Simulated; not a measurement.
HfRh (Pm-3m) as a metal

```
Hf Rh
1.0
     3.20432    0.00000    0.00000
     0.00000    3.20432    0.00000
     0.00000    0.00000    3.20432
Hf Rh
1 1
Direct
  0.00000 0.00000 0.00000
  0.50000 0.50000 0.50000
```

Conventional cell: a = 3.204 Å, b = 3.204 Å, c = 3.204 Å, α = 90.00°, β = 90.00°, γ = 90.00°. Hf (atom 1) has 8 Rh at 2.78 Å as nearest neighbours. Rh (atom 2) has 8 Hf at 2.78 Å as nearest neighbours.

Computed, not measured; unless marked otherwise by LDA, all-electron LAPW, with spin-orbit coupling. k mesh 10×10×10, fine mesh 14×14×14, Fermi-Dirac smearing of 0.100 eV, basis error target 1 meV/atom. The cell was relaxed by PAW under this functional.

Levels and slopes are solved on a 14×14×14 mesh, and each state is taken as quadratic over its cell.

Question: What is the density of states at the Fermi level, and which bare Sommerfeld coefficient follows?

Answer: N(E_F) = 0.872 states/eV/atom (both spins), so γ = (π²/3) k_B² N(E_F) = 2.06 mJ/(mol-atom K²) without electron-phonon or spin-fluctuation enhancement.

Question: What Drude plasma energy and σ/τ do the band velocities give?

Answer: (ħω_p,α)² = (e²/ε₀VN_k) Σ_nkσ (∂E/∂k_α)² δ(E − E_F) gives ħω_p = (6.89, 6.89, 6.89) eV along x, y, z, and σ/τ = ε₀ω_p² = 9.72×10²⁰ Ω⁻¹m⁻¹s⁻¹ along x. Weighted by the density of states, the mean Fermi speed is 0.567×10⁶ m/s; the surface has an area of 24.5 Å⁻² for each spin direction.

Question: Which bands cross the Fermi level, and what do they carry?

Answer: 

| band | filled part | N (states/eV/cell) | speed (10⁶ m/s) | 5th to 95th percentile | area (Å⁻²) | filling |
| --- | --- | --- | --- | --- | --- | --- |
| 1 | 0.41 | 0.559 | 0.637 | 0.46 to 0.80 | 17.7 | partly filled |
| 2 | 0.41 | 0.559 | 0.637 | 0.46 to 0.80 | 17.7 | partly filled |
| 3 | 0.09 | 0.313 | 0.441 | 0.21 to 0.66 | 6.85 | nearly empty |
| 4 | 0.09 | 0.313 | 0.441 | 0.21 to 0.66 | 6.85 | nearly empty |

Question: Map the plane k₃ = 0 of the mesh: how many bands lie under the Fermi level at each point, counted from the least on the plane?

Answer: k₁ runs to the right and k₂ upwards, each from −½ to ½ with 0 in the middle (the axes needn't be at right angles):
```
00022222222200
20000222220000
22000002000002
22000000000002
42200000000022
22200000000022
22220000000222
22200000000022
42200000000022
22000000000002
22000002000002
20000222220000
00022222222200
00222422242220
```

Question: What does PAW give for the same cell?

Answer: N(E_F) = 0.872 states/eV/atom and ħω_p,x = 6.89 eV.

Question: And without spin-orbit coupling?

Answer: N(E_F) = 0.868 states/eV/atom and ħω_p,x = 7.30 eV, on a 16×16×16 mesh.

Limits of these numbers: these sums move with the mesh, by several per cent and more for small sheets; the frozen-core PAW files of the compared runs were fitted under PBE, their cores solved anew for this functional.

Wall-clock times with 2 atoms in the input: LDA band structure, 3.1 min; LDA band structure with spin-orbit coupling (2 runs), 78 s to 19 min each. They ran on one thread of Arm Neoverse V2. Launch command: `dft run input.yaml --threads 1 --pin off --max-ram 3072MiB --backend cpu --events-out ev --progress --plain --runs-dir out`. Each time covers all that its run computed. The hosts were shared, and the program was a development build.
